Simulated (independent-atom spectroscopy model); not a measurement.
Model calculation of the angle-resolved photoelectron peak ratio of a uniform film on a substrate, with effective attenuation lengths from TPP-2M inelastic mean free paths (nominal band gaps) corrected for elastic scattering by the single-scattering albedo, Dirac-Hartree-Slater cross sections, magic-angle geometry in the dipole approximation. Angles are from the surface normal. Film Ga₂O₃ (5.71 g/cm³) on GaAs (5.32 g/cm³), photon energy 5414.7 eV, peaks O 1s (film) and As 2p3/2 (substrate).

Attenuation lengths: 6.36 nm for the film peak in the film, 5.44 nm for the substrate peak in the film and 6.23 nm in the substrate.

Q: The model is R = R∞·[1 − exp(−d/(L_f cos θ))]/exp(−d/(L_s cos θ)), with L_f and L_s the lengths of the film and substrate peaks in the film, and R∞ = 0.2511 the ratio of the two bulk signals. How thick is the film?

```
emission angle (°)  film/substrate ratio
                 0                 0.388
                10                 0.398
                20                 0.430
                30                 0.494
                40                 0.615
                45                 0.715
                50                 0.862
                55                  1.09
```

A: d = 5.4 nm. At normal emission 1 − exp(−d/L_f) = 0.572 and exp(−d/L_s) = 0.371, which gives R ≈ 0.388.
